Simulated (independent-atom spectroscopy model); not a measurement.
Simulated primary fluorescence of a thick homogeneous sample (Sherman equation, xraylib cascade cross sections); no secondary enhancement or detector response. Only a fixed set of main lines is modelled (Kα, Kβ; from Sc Lℓ, Lη, Lα, Lβ1-4,6,15, Lγ1-3; from Gd Mα and Mβ, which are rough), and Siegbahn partners within 80 eV are merged at their weighted mean. Lines under 1 keV or 0.3 % are left out. Conditions: 22.163 keV photons, incidence 60°, take-off 40° from the surface.

Question: Every element of the compound shows at least one peak. Which elements are present, and in what ratio?

```csv
energy (keV),relative intensity
1.979,1.9
2.052,0.82
3.443,1.9
3.663,1.0
3.734,1.1
3.905,0.31
8.041,3.6
9.167,100.0
9.650,1.8
10.510,12.2
10.525,1.6
10.708,82.6
10.868,15.6
10.919,26.8
12.513,15.7
12.841,2.8
12.924,3.6
```

Answer: Sn₇Ir₃. Assignments: 1.979 Ir Mα1,2, 2.052 Ir Mβ, 3.443 Sn Lα1,2, 3.663 Sn Lβ1, 3.734 Sn Lβ3,4, 3.905 Sn Lβ2,15, 8.041 Ir Lℓ, 9.167 Ir Lα1,2, 9.650 Ir Lη, 10.510 Ir Lβ4, 10.525 Ir Lβ6, 10.708 Ir Lβ1, 10.868 Ir Lβ3, 10.919 Ir Lβ2,15, 12.513 Ir Lγ1, 12.841 Ir Lγ2, 12.924 Ir Lγ3. In a thick sample the intensity ratios also depend on absorption in the matrix, so the composition follows only by matching a full calculation.
